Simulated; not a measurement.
### Question
Each is relaxed and computed with r²SCAN in a plane-wave PAW code. Which is the only one with a gap?
A. Rb2H4Pt, P4_2/mnm (Rb on 4d, H on 4e, H on 4f, Pt on 2a)
B. EuSiPt, P2_13 (Eu on 4a, Si on 4a, Pt on 4a)
C. PrSi2Pt2, I4/mmm (Si on 4e, Pr on 2a, Pt on 4d)
D. SiSnPt5, P4/mmm (Si on 1b, Sn on 1c, Pt on 4i, Pt on 1a)

### Answer
A, Rb2H4Pt, P4_2/mnm (Rb on 4d, H on 4e, H on 4f, Pt on 2a). Rb2H4Pt: gap 3.64 eV; SiSnPt5: metal; PrSi2Pt2: metal; EuSiPt: metal. Caveat: open 4f shells can settle in a state that is not the lowest. Spin orders computed, not proven ground states: PrSi2Pt2, I4/mmm (Si on 4e, Pr on 2a, Pt on 4d) ferromagnetic; EuSiPt, P2_13 (Eu on 4a, Si on 4a, Pt on 4a) ferromagnetic. Standing as an ambient phase not checked: Rb2H4Pt, P4_2/mnm (Rb on 4d, H on 4e, H on 4f, Pt on 2a); SiSnPt5, P4/mmm (Si on 1b, Sn on 1c, Pt on 4i, Pt on 1a); PrSi2Pt2, I4/mmm (Si on 4e, Pr on 2a, Pt on 4d); EuSiPt, P2_13 (Eu on 4a, Si on 4a, Pt on 4a). Perhaps ordered models of mixed-site phases: EuSiPt, P2_13 (Eu on 4a, Si on 4a, Pt on 4a). All cells were relaxed under the symmetry of their starts (and spin orders); stability against distortions was not tested throughout. Rows with no word on spin ran without spin polarisation. No Hubbard U is applied. Scalar-relativistic: spin–orbit coupling is off unless named, which matters more the heavier the elements.

Potentials: the later of the program's two PAW sets.
